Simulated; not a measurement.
MgSe:
```cif
data_Mg2Se2
_chemical_formula_sum 'Mg2 Se2'
_space_group_name_H-M_alt 'P63mc'
_space_group_IT_number 186
_space_group_name_Hall 'P 6c -2c'
_cell_length_a 4.22972
_cell_length_b 4.22972
_cell_length_c 6.81079
_cell_angle_alpha 90.000
_cell_angle_beta 90.000
_cell_angle_gamma 120.000
loop_
_atom_site_label
_atom_site_type_symbol
_atom_site_symmetry_multiplicity
_atom_site_Wyckoff_symbol
_atom_site_fract_x
_atom_site_fract_y
_atom_site_fract_z
_atom_site_occupancy
Mg1 Mg 2 b 0.66667 0.33333 0.00226 1
Se1 Se 2 b 0.33333 0.66667 0.12294 1
```

Relaxed at zero pressure with HSE06 (plane waves, PAW).

Question: The volume is lowered by 9 % and shape and atoms relax at that volume. What pressure results, and how do the axes share the change?

Answer: 5.6 GPa; a -2.9 %, b -2.9 %, c -3.5 %; the energy rises by 38 meV/atom.

Question: The gap sampled on the k-mesh is 3.61 eV before. And after?

Answer: 4.04 eV.

Question: Give the new structure.

Answer: 
Space group P6₃mc (No. 186); a = 4.108 Å, b = 4.108 Å, c = 6.572 Å, α = 90.00°, β = 90.00°, γ = 120.00°

```json
[
 {"atom": "Mg", "site": "2b", "symmetry": "3m.", "x": "0.6667", "y": "0.3333", "z": "0.0032"},
 {"atom": "Se", "site": "2b", "symmetry": "3m.", "x": "0.3333", "y": "0.6667", "z": "0.1220"}
]
```

The phase is kept; no other phase was compared at this pressure.

Space group P6_3mc (wurtzite). A made-up cell: these elements were put on the sites of a structure type; the Crystallography Open Database copy checked does not list it. COD files the formula under space group No. 225, so this cell is another polymorph or a model. Its standing as an ambient phase is unchecked. The cell was relaxed with HSE06 under the symmetry of its start; whether a distortion lowers the energy is not shown. Scalar-relativistic: spin–orbit coupling is off unless named, which matters more the heavier the elements.

Potentials: the later of the program's two PAW sets.
